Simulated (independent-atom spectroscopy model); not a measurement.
**X-ray reflectivity of Cu / La₂O₃ / WSe₂ / Al₂O₃**

Calculated: specular X-ray reflectivity by Parratt recursion with Névot-Croce roughness and Henke factors; no beam divergence or background; θ is the grazing angle of incidence, not 2θ. Photon energy 8047.8 eV; layers from the top.

| layer | density (g/cm³) | thickness (nm) | roughness of its top (nm) |
| --- | --- | --- | --- |
| Cu | 8.13 | 3.72 | 0.42 |
| La₂O₃ | 5.69 | 9.93 | 0.13 |
| WSe₂ | 9.14 | 2.99 | 0.63 |
| Al₂O₃ | 3.95 | substrate | 0.31 |

(θ (°), log₁₀ R): (0.100, -0.01), (0.150, -0.02), (0.200, -0.03), (0.250, -0.05), (0.300, -0.12), (0.350, -0.42), (0.400, -0.99), (0.450, -0.88), (0.500, -0.94), (0.550, -1.30), (0.600, -1.99), (0.650, -1.94), (0.700, -1.66), (0.750, -1.70), (0.800, -2.00), (0.850, -2.72), (0.900, -3.36), (0.950, -2.67), (1.000, -2.55), (1.050, -2.77), (1.100, -3.41), (1.150, -5.31), (1.200, -3.55), (1.250, -3.35), (1.300, -3.57), (1.350, -4.24), (1.400, -4.12), (1.450, -3.64), (1.500, -3.55), (1.550, -3.72), (1.600, -4.02), (1.650, -3.98), (1.700, -3.75), (1.750, -3.69), (1.800, -3.85), (1.850, -4.25), (1.900, -4.61), (1.950, -4.32), (2.000, -4.12), (2.050, -4.18)

The reflectivity stays below one half from 0.35° on. Away from its ends the grid shows 7 minima deeper than 0.02 in log₁₀ R, and log₁₀ R is -4.2 at 2.05°.
